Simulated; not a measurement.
(010) slab cut from the bulk of P2W, 15 Å of vacuum:

```
CELL_PARAMETERS angstrom
3.18673 0.00000 0.00000
0.00000 5.00515 0.00000
0.00000 0.00000 27.29434
ATOMIC_POSITIONS crystal
P 0.50000 0.20002 0.27478
P 0.00000 0.70002 0.31440
W 0.50000 0.00017 0.35898
P 0.00000 0.38281 0.36870
P 0.00000 0.88281 0.42589
W 0.50000 0.50017 0.43561
P 0.00000 0.20002 0.48019
P 0.50000 0.70002 0.51981
W 0.00000 0.00017 0.56439
P 0.50000 0.38281 0.57411
P 0.50000 0.88281 0.63130
W 0.00000 0.50017 0.64102
P 0.50000 0.20002 0.68560
P 0.00000 0.70002 0.72522
```

Theory: DFT PBE, scalar-relativistic, plane waves, PAW. Plane waves to 420 eV, a k mesh through Γ of 11×7×1 on the computed 14-atom cell and Gaussian smearing (0.10 eV); no spin polarisation. The cell repeats along c with a dipole correction in the vacuum.

This base run converges in 8 iterations with a largest force of 1.069 eV/Å and a work function of 5.59 eV on the top face.

Settings are then changed, some of them on purpose to poor values; changes count from the base run. The slab isn't stoichiometric, so no surface energy is given.

Q: What does each change do? occupations gaussian 1.5 eV; no dipole correction, vacuum of 15 Å; no dipole correction, vacuum of 8 Å; isolated along c; k mesh 11×7×3; at most 2 SCF iterations; k mesh 1×1×1.

A: 
```
                              change        outcome  SCF iterations  ΔE at zero smearing (meV/atom)  Δφ top (eV)  largest force (eV/Å)
         occupations gaussian 1.5 eV      converged               8                           +28.4        -0.19                 0.806
no dipole correction, vacuum of 15 Å      converged               8                             0.0                              1.069
 no dipole correction, vacuum of 8 Å      converged               8                             0.0                              1.069
                    isolated along c      converged               8                             0.0         0.00                 1.069
                       k mesh 11×7×3      converged               8                             0.0         0.00                 1.069
            at most 2 SCF iterations  not converged               2                                                                   
                        k mesh 1×1×1      converged              18                          +929.1                              2.148
```

Spin-orbit coupling is left out, which matters for the bands of heavy elements.

Run times: 9 timed runs behind this (inputs of 6 to 14 atoms; 1 unconverged or failed) lasted 2.7 s to 2.8 min of wall time each (median 56 s), on 2 threads of Arm Neoverse V1. For example: PBE single point (7 runs, 14 atoms), 2.7 s to 1.8 min each; PBE cell relaxation (6 atoms), 2.8 min. Launch command: `dft run input.yaml --threads 2 --pin off --max-ram 5632MiB --backend cpu --events-out ev --progress --plain --runs-dir out`. This isn't a like-for-like benchmark. The hosts were shared, so the times are rough. The program was a development build.
